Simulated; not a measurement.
Yb:
```yaml
crystal:
  lattice:
    - [0.00000, 2.54488, 2.54488]
    - [2.54488, 0.00000, 2.54488]
    - [2.54488, 2.54488, 0.00000]
  atoms:
    - { symbol: Yb, position: [0.00000, 0.00000, 0.00000] }
```

Relaxed with the unnamed program at the PBE+D3(BJ) level (PAW). Indices refer to the conventional cell of Fm-3m, a = b = c = 5.0898 Å, α = β = γ = 90.00°.

**Question.** Simulate the powder diffraction pattern (Cu Kα, λ = 1.54184 Å; lines above 1 %) up to 2θ = 90°.

**Answer.** Simulated powder pattern, Cu Kα, λ = 1.54184 Å (kinematic, ideal powder, no thermal factors, no anomalous dispersion; the 30 strongest lines at most, above 1 %, up to 2θ = 90°):

```tsv
2θ (°)	d (Å)	I/Imax (%)	hkl
30.42	2.939	100	(111)
35.27	2.545	51	(200)
50.73	1.800	37	(220)
60.31	1.535	45	(311)
63.29	1.469	13	(222)
74.58	1.272	6.0	(400)
82.63	1.168	19	(331)
85.28	1.138	17	(420)
```

The PBE+D3(BJ) relaxation kept the symmetry of its start. The workflow began spin-polarised and lost its moments. The volume lies over 15 % below that of the usual cell of this phase: another minimum, or an error of the functional. The 4f shell is in the valence. No Hubbard U is applied. The pairwise dispersion correction was not fitted to metals. Scalar-relativistic: spin–orbit coupling is off unless named, which matters more the heavier the elements.

Potentials: the later of the program's two PAW sets.
